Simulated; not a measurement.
Relaxed MgS (rock salt):

```xyz
4
Lattice="0.0000 5.1821 5.1821 2.5911 0.0000 2.5911 2.5911 2.5911 0.0000" Properties=species:S:1:pos:R:3 pbc="T T T"
Mg     0.0000     0.0000     0.0000
Mg     2.5911     2.5911     5.1821
S      2.5911     2.5911     2.5911
S      2.5911     5.1821     5.1821
```

A phonon eigenvector at L = (0.5, 0.0, 0.0) is frozen into this cell: atom i moves by Q times the vector below, so Q is the largest atomic displacement, in Å. The cell is held. (q is in reciprocal vectors of the primitive cell; the cell shown is doubled to hold the pattern.)

```
atom       x       y       z
----  ------  ------  ------
Mg1    0.577  -0.577  -0.577
Mg2   -0.577   0.577   0.577
```

Atoms not listed stay in place.

Computed with PBEsol (plane waves to 420 eV, PAW, scalar-relativistic). k mesh 11×11×11 (Γ-centred), Fermi-Dirac smearing 0.05 eV. E stands for the smeared free energy. MgS was relaxed with its symmetry unable to fall. The relaxation of MgS began in P3_121 and ended in this group. The zero of ΔE is the undisplaced structure.

```tsv
Q (Å)	ΔE (meV/cell)
-0.2800	withheld
-0.2333	633
-0.1867	406
-0.1400	229
-0.0933	102
-0.0467	25
0.0000	0
0.0467	25
0.0933	102
0.1400	229
0.1867	406
0.2333	633
0.2800	withheld
```

Task: Fit an even polynomial form (powers 2, 4) to the given rows and predict ΔE at Q = -0.2800.

Result: Least squares on the 11 given rows: ΔE = (11700)·Q² + (-1321)·Q⁴, in meV/cell with Q in Å; root-mean-square residual 0.3 meV/cell. At -0.2800 the fit gives 909 meV/cell; the calculation gives 909 meV/cell, the same to the digits shown. The quadratic term alone would give 917 meV/cell.

(A displaced cell: forces are minus the slopes of the energy, force constants its curvatures, and phonons follow from these.)
